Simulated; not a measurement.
Ti₂AlC in space group P6_3/mmc (No. 194; Ti on 4f, Al on 2d, C on 2a) under volume change, PBEsol (plane waves, PAW), shape and atoms relaxed at each volume.

```csv
V (Å³/atom),E − E(relaxed) (meV/atom),P (GPa)
12.388,59.1,16.78
12.796,24.9,10.29
13.205,5.9,4.74
13.613,0.0,0.00
14.022,5.3,-4.05
14.430,20.1,-7.48
14.838,42.9,-10.40
```

**Question.** What does a third-order Birch–Murnaghan fit give for V₀, B₀ and B′?

**Answer.** V₀ = 13.61 Å³/atom, B₀ = 145 GPa, B′ = 4.3.

The first step of the workflow began from a Materials Project structure, measured or hypothetical; the Crystallography Open Database copy checked does not list it. Whether it is the stable phase at ambient conditions was not checked. The PBEsol relaxation kept the symmetry of its start; whether a distortion lowers the energy is not shown. The run is not spin-polarised.

Potentials: the earlier of the program's two PAW sets. The files were generated under PBE; for other functionals the program regenerates the frozen cores, and for LDA and PBEsol the local potential too.
